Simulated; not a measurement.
Input:

SnTe:
```yaml
crystal:
  lattice:
    - [0.00000, 3.58880, 3.58880]
    - [3.58880, 0.00000, 3.58880]
    - [3.58880, 3.58880, 0.00000]
  atoms:
    - { symbol: Te, position: [0.75000, 0.75000, 0.75000] }
    - { symbol: Sn, position: [0.00000, 0.00000, 0.00000] }
```

This is the HSE06-relaxed structure.

### Question
All from plane-wave PAW HSE06, unless another level is named. Give the band gap.

### Answer
0.32 eV (indirect).

### Question
What about the smallest direct gap on the standard path?

### Answer
1.14 eV.

### Question
Give the valence-band maximum.

### Answer
at W.

### Question
Predict the conduction-band minimum.

### Answer
at X (3 equivalent valleys).

Space group F-43m (zinc blende). The cell is a constructed one: a structure type filled with these elements; the Crystallography Open Database copy checked does not list it. It is not the phase usual at ambient conditions (space group No. 225). The HSE06 relaxation kept the symmetry of its start; whether a distortion lowers the energy is not shown. The hybrid was solved on a coarse mesh, the path and, where they were found, the r²SCAN edge points; its band edges are the extreme levels among these. Spin–orbit coupling is left out wherever it is not named.

Potentials: the later of the program's two PAW sets.
